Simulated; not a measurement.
TiSi (CsCl type, space group No. 221), r²SCAN in a plane-wave PAW code, all energies at zero smearing, with the estimated change up to a 700 eV cutoff added, with one set of potentials and settings (totals compare only within such a set). Cell of 2 atoms (1 Ti, 1 Si): -3143.905 eV.

| element | reference phase | E (eV/atom) |
|---|---|---|
| Ti | P6/mmm, 3 atoms in the cell | -2504.3941 |
| Si | Fd-3m, 2 atoms in the cell | -639.0665 |

Formation energy per atom, worked out: (-3143.905 − 1×(-2504.3941) − 1×(-639.0665))/2 = -0.222 eV/atom (-21 kJ per mol of atoms), at 0 K, without zero-point energy or fitted corrections.

Space group Pm-3m (CsCl type). The cell is a constructed one: a structure type filled with these elements; neither database checked (COD, Materials Project) lists it. COD files the formula under space group No. 25. Whether it is the stable phase at ambient conditions was not checked. The cell was relaxed with r²SCAN under the symmetry of its start. At this level the phase is mechanically unstable. No spin polarisation was allowed. The references are the lowest solids computed at this level, not always the standard phases.

Potentials: the earlier of the program's two PAW sets. The files were generated under PBE; for other functionals the program regenerates the frozen cores, and for LDA and PBEsol the local potential too.
